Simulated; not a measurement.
**What DFT gives for ThMg$_{2}$**

```
Th Mg
1.0
     0.00000    4.26126    4.26126
     4.26126    0.00000    4.26126
     4.26126    4.26126    0.00000
Th Mg
2 4
Direct
  0.00000 0.00000 0.00000
  0.25000 0.25000 0.25000
  0.62500 0.62500 0.62500
  0.12500 0.62500 0.62500
  0.62500 0.62500 0.12500
  0.62500 0.12500 0.62500
```

Single point with PBEsol, no spin polarisation. Cutoff 420 eV, PAW datasets, 7×7×7 Γ-centred k mesh, fermi-dirac filling (width 0.1 eV).

Q: Is it stable against the elements?

A: 0.04 eV an atom against the elements' usual phases (free molecules for gases, crystals otherwise, with no correction for O₂ or N₂), too near zero to call. Relaxing would lower it.

Q: How is the charge shared?

A: Bader charges in e: Th -0.33, Mg +0.16. In the mean Mg gives up most and Th takes most.

Q: What does the stress say?

A: The pressure is -1.0 GPa (compression positive), so with the atoms held at these fractions the cell would first shrink.

Q: What do density and ELF say about some of the short contacts?

A: Mg–Mg at 3.01 Å: least valence density 0.11 e/Å³ and ELF 0.53 there. Th–Mg at 3.53 Å: least valence density 0.11 e/Å³ and ELF 0.43 there. Th–Th at 3.69 Å: least valence density 0.13 e/Å³ and ELF 0.16 there. Both are smooth PAW fields, read partly inside the augmentation spheres.

Q: What happens at the Fermi level?

A: It is a metal, with about 5.5 states/eV a cell as the mean within 0.25 eV of the Fermi level, mostly Th d (58 %) and Th f (13 %).

Origin: a database entry at a rescaled volume.

The run behind this (6 atoms in its input) took 45 s of wall time on one thread (processor not recorded). The program was a development build.
